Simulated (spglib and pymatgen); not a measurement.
KIO3: one structure

The cell below is in an arbitrary setting: basis, origin, orientation and order of atoms are not standard.

```
CELL_PARAMETERS angstrom
      3.10162     1.79072    -5.24292
     -3.10162    -5.37216     0.00000
     -3.10162     1.79072     2.62146
ATOMIC_POSITIONS crystal
  I  0.47455 0.34627 0.64456
  K  0.47159 0.84479 0.14308
  O  0.84374 0.30771 0.05232
  O  0.84374 0.75403 0.05232
  O  0.39742 0.30771 0.15967
```

**Question.** What is the symmetry of this crystal? Give space group, standard cell and sites.

**Answer.** Trigonal, point group 3m, Pearson symbol hR5; the primitive cell holds 5 atoms. Sites, in one of the equivalent choices of origin:

Space group R3m, hexagonal axes (No. 160); a = b = 6.203 Å, c = 7.864 Å, α = β = 90.00°, γ = 120.00°

```json
[
 {"atom": "K", "site": "3a", "symmetry": "3m", "x": "0.0000", "y": "0.0000", "z": "0.0083"},
 {"atom": "I", "site": "3a", "symmetry": "3m", "x": "0.0000", "y": "0.0000", "z": "0.5069"},
 {"atom": "O", "site": "9b", "symmetry": ".m", "x": "0.0358", "y": "0.5179", "z": "0.0633"}
]
```

The structure is the DFT-relaxed one (GGA, GGA+U or r2SCAN) of Materials Project entry mp-552729. Worked out with spglib and pymatgen to 0.01 Å.
